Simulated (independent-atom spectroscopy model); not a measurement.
Model calculation of the angle-resolved photoelectron peak ratio of a uniform film on a substrate, with effective attenuation lengths from TPP-2M inelastic mean free paths (nominal band gaps) corrected for elastic scattering by the single-scattering albedo, Dirac-Hartree-Slater cross sections, magic-angle geometry in the dipole approximation. Angles are from the surface normal. Film LiF (2.47 g/cm³) on InP (4.81 g/cm³), photon energy 1486.7 eV, peaks F 1s (film) and In 3d5/2 (substrate).

Attenuation lengths: 3.01 nm for the film peak in the film, 3.77 nm for the substrate peak in the film and 1.98 nm in the substrate.

**Question.** The model is R = R∞·[1 − exp(−d/(L_f cos θ))]/exp(−d/(L_s cos θ)), with L_f and L_s the lengths of the film and substrate peaks in the film, and R∞ = 1.486 the ratio of the two bulk signals. How thick is the film?

| emission angle (°) | film/substrate ratio |
| --- | --- |
| 0 | 0.458 |
| 10 | 0.465 |
| 20 | 0.490 |
| 30 | 0.536 |
| 40 | 0.614 |
| 45 | 0.672 |
| 50 | 0.750 |
| 55 | 0.855 |

**Answer.** d = 0.85 nm. At normal emission 1 − exp(−d/L_f) = 0.246 and exp(−d/L_s) = 0.798, which gives R ≈ 0.458.
